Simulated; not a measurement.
SrCl2:
```
SrCl2
1.0
    0.00000     3.49746     3.49746
    3.49746     0.00000     3.49746
    3.49746     3.49746     0.00000
Sr Cl
1 2
Direct
  0.00000   0.00000   0.00000
  0.25000   0.25000   0.25000
  0.75000   0.75000   0.75000
```

Relaxed with r²SCAN.

Q: Give charges and volumes of the independent atoms from Bader basins, plane-wave PAW r²SCAN.

A: 

```json
[
 {"atom": "Sr1", "Bader charge (e)": "+1.66", "Bader volume (Å³)": "18.8"},
 {"atom": "Cl2", "Bader charge (e)": "-0.83", "Bader volume (Å³)": "32.1"}
]
```

The basins of one Sr and two Cl add up to slightly less than the cell's 85.6 Å³: a small part of the cell is assigned to no atom.

Space group Fm-3m (fluorite). The cell was relaxed with r²SCAN under the symmetry of its start; phonons on a q-mesh show no instability.

Potentials: the later of the program's two PAW sets.
